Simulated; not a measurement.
## LaCuB₃, settings compared

Launch command:

```bash
dft run input.yaml --threads 1 --pin off --max-ram 2560MiB --backend cpu --events-out ev --progress --plain --runs-dir out
```

Input:

```yaml
crystal:
  lattice:
    - [0.0, 3.756591, 0.0]
    - [3.756591, 0.0, 0.0]
    - [1.878295, 1.878295, -4.581274]
  atoms:
    - { symbol: La, position: [0.1336, 0.1336, 0.7328] }
    - { symbol: Cu, position: [0.5204, 0.5204, 0.9592] }
    - { symbol: B, position: [0.8827, 0.3827, 0.2346] }
    - { symbol: B, position: [0.3827, 0.8827, 0.2346] }
    - { symbol: B, position: [0.7515, 0.7515, 0.497] }
  symmetry: { tolerance: 0.0003 }
kpoints:
  mp_grid: { grid: [5, 5, 5], shift: [0, 0, 0] }
magnetization:
  spin_polarized: false
scf:
  occupations: { method: fermi_dirac, width: 0.0126 }
hamiltonian:
  pseudopotentials: { kind: paw }
  xc: r2scan
basis:
  ecutwfc: 500
output:
  forces: true
  stress: true
  eigenvalues: true
  write_density: true
  write_potential: true
  elf: true
  volumetric_format: npy
```

Origin of the cell: a known structure type with other elements, at an estimated volume, so it need not be a known compound.

Output of this run (shortened):

```
Pseudopotentials: kind: paw
Pseudopotential: La, paw, valence charge 11, recommended cutoff 500 eV (meta_gga), La.paw
Pseudopotential: Cu, paw, valence charge 19, recommended cutoff 500 eV (meta_gga), Cu.paw
Pseudopotential: B, paw, valence charge 3, recommended cutoff 500 eV (meta_gga), B.paw
Functional definition: r2SCAN
  exchange = r2scan_x(k0 = k0, k1 = k1, a1 = a1)
  correlation = r2scan_c
Crystal: 5 atoms, lattice volume = 64.651 Å³
Basis set: ecut = 500 eV, 1669 PW (Γ), exchange–correlation on 120×120×160 points (64 copies of the dense FFT grid, shifted against one another)
Bands: 25, of which v1, the nominal top of the filled ones, is band 20 counted from 1 (19 counted from 0)
Symmetry: 8 space group operations
[… 11 lines left out …]
Initial density: superposition of atomic densities (neutral atoms: chi_scale 0, normalization atom), corrected by the library's trained network
Functional: x = r2scan, c = r2scan; τ floored in thin density (d = 2e-4 eV/Å³)
SCF iter   1: F=—  HF=-13363.720338 eV  Δρ=2.50e-2  dr2=3.48e-1  dr2_τ=1.12e-1
SCF iter   2: F=—  HF=-13364.091936 eV  Δρ=6.74e-2  dr2=2.21e0  dr2_τ=9.28e-3  defer=23  recentre
SCF iter   3: F=—  HF=-13363.809166 eV  Δρ=8.85e-3  dr2=4.64e-2  dr2_τ=3.16e-4  defer=24
SCF iter   4: F=—  HF=-13363.805403 eV  Δρ=2.94e-3  dr2=5.77e-3  dr2_τ=1.40e-4  defer=23
SCF iter   5: F=—  HF=-13363.804444 eV  Δρ=6.56e-4  dr2=2.31e-4  dr2_τ=8.81e-6  defer=23
SCF iter   6: F=—  HF=-13363.804479 eV  Δρ=2.36e-4  dr2=1.76e-5  dr2_τ=8.06e-7  defer=23
SCF iter   7: F=—  HF=-13363.804501 eV  Δρ=4.07e-5  dr2=8.74e-7  dr2_τ=3.11e-8  defer=23
SCF iter   8: F=-13363.804502 eV  HF=-13363.804502 eV  Δρ=1.29e-5  dr2=9.71e-8  dr2_τ=4.24e-9
SCF 1 converged in 8 iterations: F = -13363.804502 eV  dr2 = 9.71e-8
SCF converged after 8 iterations
Free energy (F): -13363.804502 eV
Harris-Foulkes:  -13363.804502 eV  (|F-HF|=1.53e-8)
Internal energy: -13363.804116 eV  (E = F + TS)
E sigma→0 (E₀):  -13363.804309 eV
Entropy (-TS):   -0.000386 eV (-0.077 meV/atom)
Fermi energy:    12.428610 eV
--- Per-component energies (eV) ---
  E_band       = -443.253854
  E_kinetic    = 618.902120
  E_local      = -5987.996601  (includes V_loc(G=0)·N_el)
  E_nonlocal   = 516.324740
  E_hartree    = 2669.214226
  E_xc         = -306.831333
  E_vxc        = -404.215970  (∫ρ·V_xc dr)
  E_paw        = -7347.638101  (= ΣΔE_a)
  E_vpaw       = -547.537559  (= ΣTr[D̂ρ^β])
  E_aug_tail   = 0.000140  (compensation charges beyond the density's cutoff)
  E_vtau       = 22.833064  (kinetic-family band-sum trace: ∫τ·v_τ [+ j·A + Jᵃ·Aᵃ] dr)
  E_ewald      = -3525.491386
  E_core_change = -0.287922  (= ΣΔE_core)
  E_smearing   = -0.000386  (= −TS)
  Σ components = -13363.804502   (vs F -13363.804502, Δ=0.00e0)
--- Forces (eV/Å), atoms counted from 1 ---
  atom   1  La     0.000000     0.000000     1.096207
  atom   2  Cu    -0.000000    -0.000000    -2.207760
  atom   3  B     -0.000000    -0.000000    -0.443977
  atom   4  B     -0.000000    -0.000000    -0.443977
  atom   5  B      0.000000     0.000000     1.999510
  max |Σ_I F_I| component: 2.94e-6 eV/Å
--- Stress (GPa, compression-positive) ---
       -4.924132      -0.000000      -0.000000
       -0.000000      -4.924132      -0.000000
       -0.000000      -0.000000     -10.694128
  P = ⅓ Tr σ = -6.8475 GPa (-68.475 kbar)
```

The same input was run again with these changes:

1. `hamiltonian.hubbard` default → { sites: [{ species: Cu, l: d, u_eff: 5.0 }], double_counting: fll }
2. `hamiltonian.xc` r2scan → revpbe
3. `kpoints.mp_grid.shift` [0, 0, 0] → [0.5, 0.5, 0.5]
4. `hamiltonian.hubbard` default → { sites: [{ species: Cu, l: d, u_eff: 40.0 }] }; `scf.max_iter` default → 80

```json
{"run": "base", "end": "converged", "SCF iterations": "8", "P (GPa)": "-6.85", "max force component (eV/Å)": "2.208", "moment (μB)": "–", "ΔE(σ→0) (meV/atom)": "0"}
{"run": "1", "end": "converged", "SCF iterations": "12", "P (GPa)": "-5.19", "max force component (eV/Å)": "2.262", "moment (μB)": "–", "ΔE(σ→0) (meV/atom)": "–"}
{"run": "2", "end": "converged", "SCF iterations": "7", "P (GPa)": "-4.76", "max force component (eV/Å)": "2.200", "moment (μB)": "–", "ΔE(σ→0) (meV/atom)": "–"}
{"run": "3", "end": "converged", "SCF iterations": "9", "P (GPa)": "-6.93", "max force component (eV/Å)": "2.339", "moment (μB)": "–", "ΔE(σ→0) (meV/atom)": "5.59"}
{"run": "4", "end": "converged", "SCF iterations": "10", "P (GPa)": "4.56", "max force component (eV/Å)": "3.560", "moment (μB)": "–", "ΔE(σ→0) (meV/atom)": "–"}
```

Energies are compared only where functional, datasets, charge and starting cell are the same.

Not properties of the system: run 4 (an enormous U).

Caveats of the base run: no moments, though an odd count or open d shells may carry them; no spin-orbit coupling, though heavy elements are present; the k mesh is coarse if the cell is a metal.

Run 3: the k mesh keeps only part of the crystal's symmetry.

The base run ran for 15 s on 1 thread of Arm Neoverse V1, with other jobs on the host, peak memory 0.46 GiB, from the program's own first density.
